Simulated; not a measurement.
MoS2, one structure, two calculations

Cell: an entry of the Crystallography Open Database (COD), its atoms then relaxed with PBE in this cell.

```cif
data_MoS2
_symmetry_space_group_name_H-M 'P6_3/mmc'
_symmetry_Int_Tables_number 194
_cell_length_a 3.1690
_cell_length_b 3.1690
_cell_length_c 12.3240
_cell_angle_alpha 90.000
_cell_angle_beta 90.000
_cell_angle_gamma 120.000
loop_
_atom_site_label
_atom_site_type_symbol
_atom_site_symmetry_multiplicity
_atom_site_Wyckoff_symbol
_atom_site_fract_x
_atom_site_fract_y
_atom_site_fract_z
Mo Mo 2 c 0.3333 0.6667 0.2500
S S 4 f 0.3333 0.6667 0.6233
```

One atom of each set is listed.

First run. Method: Kohn–Sham DFT, PBE, plane waves and PAW, scalar-relativistic, collinear spin, 420 eV cutoff, Γ-centred 11×11×3 k-points, Fermi–Dirac smearing 0.02 eV. Start moments as typed (μB): 2 on each Mo, none on the rest.

| site | V_zz (10²¹ V/m²) | η |
| --- | --- | --- |
| Mo | -7.62 | 0.00 |
| S | -5.30 | 0.00 |

Second run. The same atoms and settings, except that the functional is r2SCAN and the cutoff is 500 eV.

Task: What does the second run give?

Result: 

| site | V_zz | η | change of V_zz |
| --- | --- | --- | --- |
| Mo | -7.71 | 0.00 | -0.09 |
| S | -5.38 | 0.00 | -0.08 |

The largest change of V_zz is on Mo, from -7.62 to -7.71. In per cent, |V_zz| changes by +1 on Mo, +2 on S (all sites that start above 0.5).

Without spin–orbit coupling (the program notes it for Mo) the gradients can shift by some per cent, and by up to a factor of two, as the program warns. The start moments die out, and the run ends without spin.
For the second run: The program didn't check the stability of this electronic state in full, so a lower one may lie near.

Timing: of two timed runs behind this (inputs of 6 atoms), the shorter needed 6.4 s of wall time and the longer 8.9 s, on 4 threads of AMD EPYC 9R45 (Zen 5). Launch command: `dft run input.yaml --threads 4 --pin off --max-ram 10240MiB --backend cpu --events-out ev --progress --plain --runs-dir out`. The hosts were shared, so the times are rough. The program was a development build.
